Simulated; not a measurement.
**In₃SbO₃ and its competing phases**

Level of theory: DFT PBE+D3(BJ), scalar-relativistic, plane waves, PAW. All cells share a 420 eV cutoff and Γ-centred k meshes spaced at most about 0.3 Å⁻¹ (about 0.25 or finer for metals, 2π included). No spin polarisation.

Energies over the elements count from the elements' standard structures at the same level (O₂ as a molecule), with no fitted energy shifts.

Temperature and zero-point effects are left out. These runs have no spin–orbit coupling, which can matter for Sb.

The competitors are the elements and 9 reference phases of this chemical system (from databases or known types, among them In2O3, In3Sb, In3Sb5O12, InSb, InSb3, InSbO4, Sb2O3, Sb2O5), relaxed at the same level; some compounds that the Crystallography Open Database lists (SbO3) aren't among them, so the margin is a lower bound.

The candidate was reached from: close-packed anion layers stacked ABAC.

```xyz
7
Lattice="3.3626 0.0000 0.0000 -1.6813 2.9121 0.0000 0.0000 0.0000 12.6087" Properties=species:S:1:pos:R:3 pbc="T T T"
In    1.6813    0.9707    3.3791
In    0.0000    1.9414    9.0776
In    0.0000    1.9414   12.1767
Sb    0.0000    0.0000    5.9846
O     0.0000    0.0000    0.3366
O     0.0000    1.9414    2.5682
O     1.6813    0.9707   10.6695
```

The lowest competing mixture at this composition:

```
phase      space group             source  share of atoms  ΔE_f (eV/atom)
In2O3   Ia-3 (No. 206)  Materials Project          0.7143          -1.631
 InSb  F-43m (No. 216)  Materials Project          0.2857          -0.043
```

Question: What are the hull's energy here, the candidate's formation energy and its margin?

Answer: The hull lies at -1.177 eV/atom, the weighted sum of the last column. The candidate has -0.898 eV/atom, which is at least 0.28 eV/atom above it. The candidate matches no cell in the subsets of the Crystallography Open Database and the Materials Project at hand. The margin is far too high for a likely synthesis.
